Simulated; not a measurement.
Given:

Ti₃Al:
Space group P6₃/mmc (No. 194); a = b = 5.7562 Å, c = 4.6537 Å, α = β = 90.00°, γ = 120.00°

```csv
atom,site,symmetry,x,y,z
Ti,6h,mm2,0.3395,0.1697,0.2500
Al,2c,-6m2,0.3333,0.6667,0.2500
```

This is the PBE-relaxed structure.

Question: All from the unnamed program at the PBE level (PAW), unless another level is named. Give the density of states at the Fermi level.

Answer: 0.42 states/eV per atom (mean over ±0.08 eV).

Question: What about the formation energy from the elements (no fitted shifts)?

Answer: -0.28 eV/atom.

Space group P6_3/mmc. The cell was relaxed with PBE under the symmetry of its start. The run is not spin-polarised. Axis ratios of metals converge slowly with the k-mesh, so a and c are less sure than the volume. The references are the lowest solids computed at this level, not always the standard phases.

Potentials: the later of the program's two PAW sets.
